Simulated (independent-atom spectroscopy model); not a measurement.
# Data sheet for Na₃Cd₂IrO₆ from an independent-atom model

Density 6.524 g/cm³ (from a cell in the Crystallography Open Database); formula mass 582 g/mol; mass fractions Na 11.9 %, Cd 38.6 %, Ir 33.0 %, O 16.5 %.

**Photon attenuation.** Calculated by the mixture rule from the Elam, Ravel and Sieber tables (narrow beam).

| hν (keV) | μ/ρ (cm²/g) | half-value layer (mm) | photo (%) | coherent (%) | incoherent (%) |
| --- | --- | --- | --- | --- | --- |
| 15 | 67.53 | 0.0157 | 97.3 | 2.5 | 0.1 |
| 20 | 31.97 | 0.0332 | 95.9 | 3.8 | 0.3 |
| 30 | 23.10 | 0.0460 | 96.5 | 3.0 | 0.5 |
| 100 | 2.236 | 0.475 | 90.2 | 4.6 | 5.3 |
| 125 | 1.283 | 0.828 | 85.7 | 5.4 | 8.9 |
| 136 | 1.046 | 1.02 | 83.6 | 5.7 | 10.7 |
| 150 | 0.8290 | 1.28 | 80.7 | 6.0 | 13.3 |
| 200 | 0.4369 | 2.43 | 69.8 | 6.8 | 23.5 |
| 223 | 0.3503 | 3.03 | 64.7 | 6.9 | 28.4 |
| 356 | 0.1610 | 6.60 | 40.6 | 6.3 | 53.1 |

**Core-loss edges.** Simulated for a thin specimen: atoms × partial cross section (first Born approximation, Dirac-Hartree-Slater continuum), single scattering, no white lines or giant resonances. Listed are K, p, d and f edges from 35 to 3200 eV; where a pair is split by more than 0.35 of the window only the lower edge is given, and overlap of windows is ignored.

Conditions: 100 keV beam, collection semi-angle 20 mrad, window 200 eV.

```
edge (eV)  assignment  relative intensity  cross section (b)
       48     Ir O2,3                91.2             148000
       61     Ir N6,7               100.0             162000
       64     Cd N2,3                87.2              70800
      296     Ir N4,5                 4.9               8000
      405     Cd M4,5                39.8              32300
      496       Ir N3                 1.2               2010
      532         O K                12.1               3270
      618     Cd M2,3                 4.2               3390
     1071        Na K                 1.3                683
     2040       Ir M5                0.26                427
     2551       Ir M3               0.045               73.7
```

**Photoelectron survey.** Simulated survey. Each area is atoms × Dirac-Hartree-Slater cross section × dipole angular factor (unpolarised light) × TPP-2M mean free path, with flat transmission and tabulated elemental binding energies, so there are no chemical shifts. The TPP-2M gap parameter is set to 0, which shortens the paths if the solid is an insulator. Listed are full shells bound by more than 14 eV, with kinetic energy above 150 eV and area above 1 % of the strongest (a doublet is listed only if both partners pass the cuts on binding and kinetic energy, and then whole if its stronger partner passes 1 %); Auger lines and the 2s levels of N, O and F are left out, and shallow levels are bands in real solids.

Conditions: photon energy 1253.6 eV, 45° between source and analyser.

Peaks as binding energy (eV) (assignment, relative intensity): 30.5 (Na 2p, 3.7), 48.0 (Ir 5p3/2, 4.2), 60.8 (Ir 4f7/2, 44.8), 63.0 (Ir 5p1/2, 1.7), 63.5 (Na 2s, 5.7), 63.8 (Ir 4f5/2, 35.0), 63.9 (Cd 4p, 19.3), 95.2 (Ir 5s, 1.7), 109.8 (Cd 4s, 5.4), 296.3 (Ir 4d5/2, 41.7), 311.9 (Ir 4d3/2, 28.5), 405.2 (Cd 3d5/2, 100.0), 411.9 (Cd 3d3/2, 68.4), 495.8 (Ir 4p3/2, 17.0), 532.0 (O 1s, 57.0), 577.8 (Ir 4p1/2, 5.5), 618.4 (Cd 3p3/2, 46.6), 652.6 (Cd 3p1/2, 21.8), 691.1 (Ir 4s, 4.2), 772.0 (Cd 3s, 12.6), 1070.8 (Na 1s, 35.0).

**X-ray fluorescence.** Calculated with the Sherman equation for a thick sample under monochromatic light: primary fluorescence only, ideal detector. Only a fixed set of main lines is modelled (Kα, Kβ; from Sc Lℓ, Lη, Lα, Lβ1-4,6,15, Lγ1-3; from Gd Mα and Mβ, which are rough), and Siegbahn partners within 80 eV are merged at their weighted mean. Lines under 1 keV or 0.3 % are left out.

Conditions: 17.479 keV photons, incidence 45°, take-off 45° from the surface.

```tsv
energy (keV)	assignment	relative intensity	depth (μm)
1.979	Ir Mα1,2	1.8	0.85
2.052	Ir Mβ	0.78	0.86
3.133	Cd Lα1,2	1.2	1.2
3.317	Cd Lβ1	0.53	1.3
8.041	Ir Lℓ	3.8	5.4
9.167	Ir Lα1,2	100.0	7.0
9.650	Ir Lη	1.7	7.7
10.510	Ir Lβ4	9.4	8.9
10.525	Ir Lβ6	1.5	8.9
10.708	Ir Lβ1	76.2	9.2
10.868	Ir Lβ3	11.9	9.4
10.919	Ir Lβ2,15	24.7	9.5
12.513	Ir Lγ1	14.0	8.8
12.841	Ir Lγ2	2.1	8.0
12.924	Ir Lγ3	2.7	8.1
```

The depth is the 1/e sampling depth of each line in this geometry.
